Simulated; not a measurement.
# Is this AlCu2 stable against decomposition?

These are results of DFT PBE, scalar-relativistic, plane waves, PAW, not measurements. Settings: cutoff 420 eV, Γ-centred meshes spaced at most about 0.3 Å⁻¹, and about 0.25 Å⁻¹ or finer for metals (2π included), Gaussian smearing. No spin polarisation.

Energies over the elements count from the elements' standard structures at the same level, with no fitted energy shifts.

All energies are static (0 K, no zero-point motion).

The competitors are the elements and 6 reference phases of this chemical system (from databases or known types: Al2Cu, Al3Cu, Al3Cu2, Al4Cu9, AlCu, AlCu3), relaxed at the same level; other known phases may be missing.

The candidate was reached from: ScSi2 type (P6/mmm).

```cif
data_structure
_symmetry_space_group_name_H-M 'P6/mmm'
_symmetry_Int_Tables_number 191
_cell_length_a 4.1694
_cell_length_b 4.1694
_cell_length_c 2.5926
_cell_angle_alpha 90.000
_cell_angle_beta 90.000
_cell_angle_gamma 120.000
_cell_volume 39.03
loop_
_atom_site_label
_atom_site_type_symbol
_atom_site_symmetry_multiplicity
_atom_site_Wyckoff_symbol
_atom_site_fract_x
_atom_site_fract_y
_atom_site_fract_z
_atom_site_occupancy
Al1 Al 1 a 0.00000 0.00000 0.00000 1
Cu1 Cu 2 d 0.33333 0.66667 0.50000 1
```

Problem. Where does it stand against these competitors?

Solution. Not stable. Its formation energy is -0.126 eV/atom. The lowest competing mixture at this composition is this:

```json
{"phase": "AlCu", "space group": "P-1 (No. 2)", "source": "Materials Project", "share of atoms": "0.1333", "ΔE_f (eV/atom)": "-0.220"}
{"phase": "Al4Cu9", "space group": "P-43m (No. 215)", "source": "Materials Project", "share of atoms": "0.8667", "ΔE_f (eV/atom)": "-0.217"}
```

The mixture lies at -0.217 eV/atom, and the candidate lies 91 meV/atom above it. The candidate matches no cell in the subsets of the Crystallography Open Database and the Materials Project at hand. Checks: imaginary modes at Γ (to 56i cm⁻¹). So it is a saddle point, neither stable nor metastable.
